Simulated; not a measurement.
Input:

LaAs:
```
LaAs
1.0
    0.00000     3.09726     3.09726
    3.09726     0.00000     3.09726
    3.09726     3.09726     0.00000
La As
1 1
Direct
  0.00000   0.00000   0.00000
  0.50000   0.50000   0.50000
```

This is the PBE-relaxed structure.

Question: All from the unnamed program at the PBE level (PAW), unless another level is named. Predict the electronic character.

Answer: metallic (no gap).

Question: Next, the formation energy from the elements (no fitted shifts)?

Answer: -1.57 eV/atom.

Question: What about the density of states at the Fermi level?

Answer: 0.04 states/eV per atom (mean over ±0.08 eV).

Space group Fm-3m (rock salt). The workflow started from a Materials Project entry (that database holds measured and hypothetical structures alike); the Crystallography Open Database files this formula in space group No. 225, but the cells were not matched. Whether it is the stable phase at ambient conditions was not checked. The PBE relaxation kept the symmetry of its start; its stability against distortions is not shown here. A small band overlap can be real or an error of a semilocal functional. The references are the lowest solids computed at this level, not always the standard phases. Scalar-relativistic: spin–orbit coupling is off unless named, which matters more the heavier the elements.

Potentials: the earlier of the program's two PAW sets.
